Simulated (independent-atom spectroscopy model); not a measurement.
Electron backscattering and penetration of LiLa₄CoO₈

Material: LiLa₄CoO₈, density 6.725 g/cm³ (from a DFT-relaxed cell). Monte Carlo simulation with 6000 electron tracks, free-atom Dirac elastic cross sections and the Joy-Luo stopping power; no straggling, secondaries or channelling.

Beam tilt 0° from the normal.

```
beam (keV)  backscatter coefficient  mean exit energy / beam energy  depth holding 99 % of tracks (nm)  median deposition depth (nm)  radius holding 90 % of exits (nm)
         7                     0.35                            0.72                                260                            81                                130
        20                     0.36                            0.71                               1400                           430                                770
        25                     0.36                            0.73                               2000                           610                               1100
```

Run: 2.1 s of CPU time on 1 thread of Intel(R) Xeon(R) Processor @ 2.60GHz (shared host), peak memory 0.87 GiB.
